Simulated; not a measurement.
**Sn$_{2}$PdAu: distorted cells**

All numbers below come from DFT PBE, scalar-relativistic, plane waves, PAW.

Cutoff 420 eV; k points 12×12×8 on the computed 4-atom cell (Γ-centred); Gaussian smearing, width 0.10 eV; no spin polarisation.

Reference cell:

```
CELL_PARAMETERS angstrom
4.16302 0.00000 0.00000
-2.08151 3.60528 0.00000
0.00000 0.00000 5.69830
ATOMIC_POSITIONS crystal
Sn 0.33333 0.66667 0.23547
Sn 0.66667 0.33333 0.76453
Pd 0.00000 0.00000 0.00000
Au 0.00000 0.00000 0.50000
```

Each variant moves atoms of this cell by the vectors given, if any (Å), and then applies a symmetric strain (tensor components, Cartesian axes). The reference cell isn't relaxed at this level. Energies are per atom at zero smearing, counted from the lowest variant. Pressure is positive in compression.

1. strain (xx yy zz yz xz xy, %) 2.11 2.11 0.61 0.00 0.00 0.00; moves: Sn1 (0.000, 0.000, -0.212); Sn2 (0.000, 0.000, 0.212)
2. strain (xx yy zz yz xz xy, %) -4.55 -4.55 4.45 0.00 0.00 0.00; moves: Sn1 (0.000, 0.000, -0.141); Sn2 (0.000, 0.000, 0.141)
3. strain (xx yy zz yz xz xy, %) 0.70 0.70 3.70 0.00 0.00 0.00; moves: Sn1 (0.000, 0.000, 0.042); Sn2 (0.000, 0.000, -0.042)

Task: Order the variants by energy, lowest first.

Result: 3 (0.0 meV/atom), 1 (48.3 meV/atom), 2 (122.1 meV/atom).

Task: Order them by pressure, highest first.

Result: 2 (10.61 GPa), 1 (0.56 GPa), 3 (-1.68 GPa).

Spin–orbit coupling is left out, which can shift energies with elements as heavy as these.

Timing: 3 timed runs behind this (PBE single point; inputs of 4 atoms) took 37 to 38 s of wall time each, on one thread (processor not recorded). Launch command: `dft run input.yaml --threads 1 --pin off --max-ram 1331MiB --backend cpu --events-out ev --progress --plain --runs-dir out`. The program was a development build.
